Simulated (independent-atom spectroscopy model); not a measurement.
CeCdAu: ion backscattering

Material: CeCdAu, density 10.294 g/cm³ (from a cell in the Crystallography Open Database). Simulated ion backscattering from a thin film (Rutherford cross sections with L'Ecuyer screening, mean atomic weights, no energy loss or resonances); ideal resolution, and atoms about as light as the ion give no peak.

Conditions: 2 MeV ⁴He ions, scattering angle 170°.

```csv
energy (keV),assignment,relative intensity,kinematic factor,cross section (b/sr)
1736,Cd,37.2,0.8681,3.00
1786,Ce,54.2,0.8928,4.37
1845,Au,100.0,0.9225,8.07
```

Question: How do the shares of the listed intensity compare with the atomic fractions?

Answer: Au: 52.3 % of the intensity, 33.3 % of the atoms; Ce: 28.3 % of the intensity, 33.3 % of the atoms; Cd: 19.4 % of the intensity, 33.3 % of the atoms. The Rutherford cross section grows roughly as Z².
